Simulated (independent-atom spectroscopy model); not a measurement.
## LaCuW₂O₈: ion backscattering

Material: LaCuW₂O₈, density 6.809 g/cm³ (from a DFT-relaxed cell). Simulated ion backscattering from a thin film (Rutherford cross sections with L'Ecuyer screening, mean atomic weights, no energy loss or resonances); ideal resolution, and atoms about as light as the ion give no peak.

Conditions: 2 MeV ⁴He ions, scattering angle 150°.

```csv
energy (keV),assignment,relative intensity,kinematic factor,cross section (b/sr)
770,O,4.2,0.3848,0.0850
1581,Cu,7.7,0.7903,1.24
1796,La,29.8,0.8980,4.78
1844,W,100.0,0.9219,8.02
```
